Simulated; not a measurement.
**How far is PAW off for ThGa2?**

```
Th Ga
1.0
     4.23493    0.00000    0.00000
    -2.11746    3.66755    0.00000
     0.00000    0.00000    4.28623
Th Ga
1 2
Direct
  0.00000 0.00000 0.00000
  0.33333 0.66667 0.50000
  0.66667 0.33333 0.50000
```

Atoms are numbered in the order listed.

Structure from Materials Project entry mp-11419 (possibly hypothetical), not relaxed further.

No spin–orbit coupling, which matters for the heavy atoms here.

Methods: DFT, LDA, PAW with the program's default frozen-core files, scalar-relativistic; DFT, LDA, all-electron LAPW, scalar-relativistic.

For PAW: a Γ-centred 11×11×10 k mesh, Fermi–Dirac smearing of 0.08 eV, cutoff 420 eV, no spin polarisation; the PAW files were made with PBE, and the program remakes their frozen cores for this functional. LAPW targets a basis error of 0.5 meV/atom. The runs share mesh, smearing and spin set-up. Plane-wave (PAW) pressures include the program's estimate of the Pulay term.

Stress and pressure are positive in compression.

Levels count from the Fermi level.

PAW results:

| quantity | PAW |
| --- | --- |
| pressure (GPa) | -5.14 |
| stress xx (GPa) | -5.08 |
| stress zz (GPa) | -5.26 |
| highest filled level at Γ (eV) | -0.478 |
| lowest empty level at Γ (eV) | 1.163 |
| highest filled level at M (eV) | -1.625 |
| lowest empty level at M (eV) | 0.635 |
| highest filled level at H (eV) | -1.231 |
| lowest empty level at H (eV) | 1.151 |

**Question.** What does all-electron LAPW give for the same quantities?

**Answer.** 
```json
{"quantity": "pressure (GPa)", "LAPW": "-5.09"}
{"quantity": "stress xx (GPa)", "LAPW": "-5.03"}
{"quantity": "stress zz (GPa)", "LAPW": "-5.20"}
{"quantity": "highest filled level at Γ (eV)", "LAPW": "-0.480"}
{"quantity": "lowest empty level at Γ (eV)", "LAPW": "1.173"}
{"quantity": "highest filled level at M (eV)", "LAPW": "-1.624"}
{"quantity": "lowest empty level at M (eV)", "LAPW": "0.641"}
{"quantity": "highest filled level at H (eV)", "LAPW": "-1.234"}
{"quantity": "lowest empty level at H (eV)", "LAPW": "1.160"}
```

Of two timed runs behind this (inputs of 3 atoms), the shorter took 31 s of wall time and the longer 2.6 min, on one thread (processor not recorded). The program was a development build.
